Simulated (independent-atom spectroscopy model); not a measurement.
X-ray reflectivity of WSe₂ / Si

Calculated: specular X-ray reflectivity by Parratt recursion with Névot-Croce roughness and Henke factors; no beam divergence or background; θ is the grazing angle of incidence, not 2θ. Photon energy 8047.8 eV; layers from the top.

```
layer  density (g/cm³)  thickness (nm)  roughness of its top (nm)
 WSe₂             8.15            2.18                       0.58
   Si             2.33       substrate                       0.68
```

(θ (°), log₁₀ R): (0.100, -0.02), (0.150, -0.03), (0.200, -0.06), (0.250, -0.56), (0.300, -0.89), (0.350, -1.11), (0.400, -1.29), (0.450, -1.45), (0.500, -1.58), (0.550, -1.71), (0.600, -1.84), (0.650, -1.96), (0.700, -2.07), (0.750, -2.19), (0.800, -2.30), (0.850, -2.41), (0.900, -2.53), (0.950, -2.64), (1.000, -2.76), (1.050, -2.88), (1.100, -3.00), (1.150, -3.13), (1.200, -3.25), (1.250, -3.38), (1.300, -3.52), (1.350, -3.66), (1.400, -3.80), (1.450, -3.95), (1.500, -4.10), (1.550, -4.25), (1.600, -4.41), (1.650, -4.58), (1.700, -4.75), (1.750, -4.92), (1.800, -5.09), (1.850, -5.26), (1.900, -5.42), (1.950, -5.57), (2.000, -5.70), (2.050, -5.80)

The reflectivity stays below one half from 0.25° on. Away from its ends the grid shows no minima deeper than 0.02 in log₁₀ R, and log₁₀ R is -5.8 at 2.05°.
